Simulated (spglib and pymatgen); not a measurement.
Space group Fm-3m (No. 225); a = b = c = 7.013 Å, α = β = γ = 90.00°

```
atom  site  symmetry       x       y       z
----  ----  --------  ------  ------  ------
Cs      4a      m-3m  0.0000  0.0000  0.0000
Cl      4b      m-3m  0.5000  0.5000  0.5000
```

The cell is strained by -2 % along [110]; perpendicular directions and fractional coordinates are kept.

Problem. Give the symmetry of the changed crystal and its independent sites.

Solution. Orthorhombic, point group mmm (order 8, from 48), Pearson symbol oI4. Sites in one of the equivalent settings:

Space group Immm (No. 71); a = 4.8598 Å, b = 4.9590 Å, c = 7.0131 Å, α = 90.00°, β = 90.00°, γ = 90.00°

```csv
atom,site,symmetry,x,y,z
Cs,2a,mmm,0.0000,0.0000,0.0000
Cl,2c,mmm,0.0000,0.0000,0.5000
```

The structure is the DFT-relaxed one (GGA, GGA+U or r2SCAN) of Materials Project entry mp-573697. Analysis: spglib and pymatgen, 0.01 Å.
